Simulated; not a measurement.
Free-standing sheets of VAs4Si2, MA2Z4 (prismatic core, outer Z over the empty site)-type layer and C2H, diamond (111) sheet of 2 bilayers layer are relaxed with DFT-PBE with PAW potentials. Aligned at the vacuum level, what band offsets and what type of junction result?

VAs4Si2: VBM -4.98, CBM -4.78 eV; C2H: VBM -4.11, CBM -1.08 eV. Valence offset 0.87 eV (C2H higher), conduction offset 3.70 eV (VAs4Si2 lower): type III (broken gap).

Mismatch of the primitive lattice constants: 3.642 against 2.531 Å, 43.9 %.

Natural alignment of Kohn–Sham levels: no interface dipole, strain or quasiparticle shift.

Spin orders computed, not proven ground states: VAs4Si2, MA2Z4 (prismatic core, outer Z over the empty site)-type layer ferromagnetic. All cells were relaxed under the symmetry of their starts (and spin orders); stability against distortions was not tested throughout. Scalar-relativistic: spin–orbit coupling is off unless named, which matters more the heavier the elements. Constructed layers (a layer type filled with these elements): VAs4Si2, MA2Z4 (prismatic core, outer Z over the empty site)-type layer; C2H, diamond (111) sheet of 2 bilayers layer.

Potentials: the later of the program's two PAW sets.
